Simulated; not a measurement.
Molecular dynamics on a 2×2×1 supercell (16 atoms) of Ga2BiAs (ordering on zincblende), relaxed with r2SCAN. Forces come from PBEsol: Langevin thermostat and barostat (NPT), 1000 K, steps of 1 fs. Classical nuclei, no spin polarisation; a few dozen steps show the first response, not equilibrium. The structure comes from a prototype and may be hypothetical.

```yaml
crystal:
  lattice:
    - [8.4895467829, 0.0, 0.0]
    - [0.0, 8.4895467829, 0.0]
    - [0.0, 0.0, 6.0293469706]
  atoms:
    - { symbol: As, position: [0.0, 0.0, 0.0] }
    - { symbol: Ga, position: [0.0, 0.25, 0.7745233286] }
    - { symbol: Bi, position: [0.25, 0.25, 0.5] }
    - { symbol: Ga, position: [0.25, 0.0, 0.2254766714] }
    - { symbol: As, position: [0.0, 0.5, 0.0] }
    - { symbol: Ga, position: [0.0, 0.75, 0.7745233286] }
    - { symbol: Bi, position: [0.25, 0.75, 0.5] }
    - { symbol: Ga, position: [0.25, 0.5, 0.2254766714] }
    - { symbol: As, position: [0.5, 0.0, 0.0] }
    - { symbol: Ga, position: [0.5, 0.25, 0.7745233286] }
    - { symbol: Bi, position: [0.75, 0.25, 0.5] }
    - { symbol: Ga, position: [0.75, 0.0, 0.2254766714] }
    - { symbol: As, position: [0.5, 0.5, 0.0] }
    - { symbol: Ga, position: [0.5, 0.75, 0.7745233286] }
    - { symbol: Bi, position: [0.75, 0.75, 0.5] }
    - { symbol: Ga, position: [0.75, 0.5, 0.2254766714] }
kpoints:
  mp_grid: { grid: [2, 2, 2] }
hamiltonian:
  xc: pbesol
scf:
  occupations: { method: fermi_dirac, width: 0.086 }
md:
  ensemble: npt_langevin
  temperature: 1000
  timestep: 1.0
  n_steps: 20
  initial_velocities: maxwell_boltzmann
  seed: 4286
```

Run as `dft run input.yaml --threads 4 --pin off --max-ram 3686MiB --backend cpu --events-out ev --progress --plain --runs-dir out`.

Task: It ran on 4 threads of AMD EPYC 9R45 96-Core Processor (Zen 5), on a shared host. About how long did it take, and how much host memory at the peak?

Result: About 41 s, with a peak of 2 GiB.

```tsv
step	t (fs)	T (K)	free energy F from step 0 (meV/atom)	kinetic energy (meV/atom)	pressure (GPa)	volume (Å³/atom)	largest force (eV/Å)
0	0	938	0.0	121.2	0.66	27.16	0.16
1	1	981	0.2	126.8	0.69	27.16	0.21
2	2	1019	0.6	131.7	0.74	27.15	0.28
3	3	1080	1.3	139.6	0.80	27.13	0.34
4	4	1029	2.3	133.0	0.81	27.12	0.41
5	5	1106	3.5	143.0	0.89	27.11	0.49
6	6	1039	5.0	134.4	0.90	27.10	0.57
7	7	976	6.8	126.2	0.90	27.09	0.65
8	8	941	8.7	121.6	0.93	27.08	0.73
9	9	907	10.8	117.3	0.95	27.08	0.80
10	10	830	13.0	107.3	0.96	27.07	0.88
11	11	801	15.4	103.5	1.01	27.05	0.94
12	12	777	17.9	100.4	1.05	27.04	1.01
13	13	750	20.4	97.0	1.07	27.04	1.08
14	14	753	23.0	97.3	1.10	27.04	1.14
15	15	693	25.6	89.6	1.10	27.05	1.20
16	16	781	28.3	100.9	1.17	27.05	1.28
17	17	784	31.2	101.4	1.19	27.06	1.37
18	18	776	34.2	100.3	1.21	27.07	1.47
19	19	794	37.3	102.6	1.25	27.07	1.57
20	20	736	40.5	95.2	1.26	27.08	1.68
```

The temperature starts at 938 K, is lowest at step 15 (693 K, 15 fs) and ends at 736 K. The thermostat hasn't had time to restore it.

Positions (Å) and forces (eV/Å) at step 20:
```
cell (Å): 8.481 0.000 0.000; 0.000 8.481 0.000; 0.000 0.000 6.023
As   0.012   0.016   0.036    -0.285  -0.321  -0.119
Ga   0.046   2.162   4.682     0.005  -0.891  -0.212
Bi   2.159   2.130   3.018    -0.106   0.090  -0.184
Ga   2.162  -0.043   1.381    -0.160   0.582  -0.502
As  -0.058   4.126   0.011     0.438   0.937   0.201
Ga   0.049   6.240   4.608    -0.517   0.424   0.718
Bi   2.112   6.349   2.979     0.090   0.028   0.294
Ga   2.144   4.300   1.328    -0.982  -0.657   0.292
As   4.292  -0.011   0.027    -0.728   0.018  -0.703
Ga   4.311   2.126   4.599    -0.800   0.228   1.174
Bi   6.343   2.188   3.035     0.847   0.049   0.056
Ga   6.229   0.124   1.417     1.057  -0.871  -0.088
As   4.141   4.347   0.106     1.053  -0.821  -1.021
Ga   4.204   6.296   4.630     0.368   0.366   0.285
Bi   6.358   6.290   3.002     0.023   0.680   0.055
Ga   6.342   4.227   1.332    -0.303   0.160  -0.245
```
